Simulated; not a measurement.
YCo$_{3}$B$_{2}$:
```cif
data_B2Co3Y
_chemical_formula_sum 'Y1 Co3 B2'
_space_group_name_H-M_alt 'P6/mmm'
_space_group_IT_number 191
_space_group_name_Hall '-P 6 2'
_cell_length_a 4.95429
_cell_length_b 4.95429
_cell_length_c 2.97047
_cell_angle_alpha 90.000
_cell_angle_beta 90.000
_cell_angle_gamma 120.000
loop_
_atom_site_label
_atom_site_type_symbol
_atom_site_symmetry_multiplicity
_atom_site_Wyckoff_symbol
_atom_site_fract_x
_atom_site_fract_y
_atom_site_fract_z
_atom_site_occupancy
Y1 Y 1 a 0.00000 0.00000 0.00000 1
Co1 Co 3 g 0.50000 0.50000 0.50000 1
B1 B 2 c 0.33333 0.66667 0.00000 1
```

Relaxed with PBEsol.

### Question
Decompose the optical modes at the zone centre into irreducible representations, and say which are infrared and Raman allowed.

### Answer
Point group 6/mmm: Γ_opt = 2A2u + B1g + B1u + B2u + 3E1u + E2g + E2u. Infrared: A2u, E1u. Raman: E2g.

### Question
Assign frequencies (DFPT, DFT-PBEsol with PAW potentials).

### Answer
A2u 165, E1u 180, B1u 193, E2u 217, E1u 260, B2u 374, E1u 391, E2g 502, A2u 567, B1g 622 cm⁻¹.

Subscripts of B labels follow the axes of the standard setting.

The first step of the workflow began from a Materials Project structure, measured or hypothetical; the Crystallography Open Database files this formula in space group No. 191, but the cells were not matched. Its standing as an ambient phase is unchecked. The PBEsol relaxation kept the symmetry of its start; of distortions, only those at the zone centre were tested. The workflow began spin-polarised and lost its moments. As this level gives no gap, phonon frequencies hold no LO–TO term and depend on the k-mesh and smearing (Fermi–Dirac, 0.1 eV here).

Potentials: the later of the program's two PAW sets.
